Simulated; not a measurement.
InAs:
```yaml
crystal:
  lattice:
    - [0.00000, 3.05416, 3.05416]
    - [3.05416, 0.00000, 3.05416]
    - [3.05416, 3.05416, 0.00000]
  atoms:
    - { symbol: As, position: [0.75000, 0.75000, 0.75000] }
    - { symbol: In, position: [0.00000, 0.00000, 0.00000] }
```

Relaxed with r²SCAN.

### Question
Give charges and volumes of the independent atoms from Bader basins, DFT-r²SCAN with PAW potentials.

### Answer


```json
[
 {"atom": "As1", "Bader charge (e)": "-0.84", "Bader volume (Å³)": "33.3"},
 {"atom": "In2", "Bader charge (e)": "+0.84", "Bader volume (Å³)": "23.7"}
]
```

Space group F-43m (zinc blende). Symmetry was held in the r²SCAN relaxation.

Potentials: the later of the program's two PAW sets.
